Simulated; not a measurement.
KF:
```xyz
2
Lattice="3.1794 0.0000 0.0000 0.0000 3.1794 0.0000 0.0000 0.0000 3.1794" Properties=species:S:1:pos:R:3 pbc="T T T"
K      0.0000     0.0000     0.0000
F      1.5897     1.5897     1.5897
```

Relaxed with r²SCAN.

**Question.** Decompose the optical modes at the zone centre into irreducible representations, and say which are infrared and Raman allowed.

**Answer.** Point group m-3m: Γ_opt = T1u. Infrared: T1u. Raman: none.

**Question.** Assign frequencies (DFPT, r²SCAN (plane waves, PAW); without the LO–TO term).

**Answer.** T1u 164 cm⁻¹.

Space group Pm-3m (CsCl type). The first step of the workflow began from a Materials Project structure, measured or hypothetical; the Crystallography Open Database copy checked does not list it. It is not the phase usual at ambient conditions (space group No. 225). The r²SCAN relaxation kept the symmetry of its start; phonons on a q-mesh show no instability.

Potentials: the later of the program's two PAW sets.
